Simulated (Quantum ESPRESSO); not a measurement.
# Electric field gradients in BaBr2

```
BaBr2
1.0
    8.33782     0.00000     0.00000
    0.00000     5.01366     0.00000
    0.00000     0.00000    10.04337
Ba Br
4 8
Direct
  0.24777   0.25000   0.88341
  0.75223   0.75000   0.11659
  0.25223   0.75000   0.38341
  0.74777   0.25000   0.61659
  0.02627   0.25000   0.16915
  0.97373   0.75000   0.83085
  0.47373   0.75000   0.66915
  0.52627   0.25000   0.33085
  0.35665   0.75000   0.07131
  0.64335   0.25000   0.92869
  0.14335   0.25000   0.57131
  0.85665   0.75000   0.42869
```
The cell comes from the Materials Project (a computed structure). It is BaBr2 in Pnma; whether this form has been observed was not checked. Stability against distortions was not tested.

Convention: |Vzz| is the largest principal value, η_Q = (Vxx − Vyy)/Vzz, |C_Q| = |eQVzz/h|. Cores are frozen. Against all-electron runs on small test molecules, this scheme's |Vzz| missed by −5 % on Br. Ba had no test against all-electron runs. Spin–orbit coupling is left out, a limit on Ba.

Quadrupole moments taken as inputs (sizes, barn, from the tables of PySCF and pymatgen): ¹³⁷Ba 0.245, ⁷⁹Br 0.313.

Question: What do the calculations give at each independent site (field gradients by the PAW reconstruction of the field gradient on a scalar-relativistic PBE ground state (a modified build of Quantum ESPRESSO, JTH datasets), 20 Ha, k-mesh 3×5×3 through Γ)?

Answer: 
```tsv
site	site symmetry	Vzz (a.u.)	η_Q	∣C_Q∣ (MHz)
Ba (atoms 1, 2, 3, 4)	m	-0.441	0.75	25.4 (¹³⁷Ba)
Br1 (atoms 5, 6, 7, 8)	m	-0.377	0.20	27.7 (⁷⁹Br)
Br2 (atoms 9, 10, 11, 12)	m	0.495	0.09	36.4 (⁷⁹Br)
```
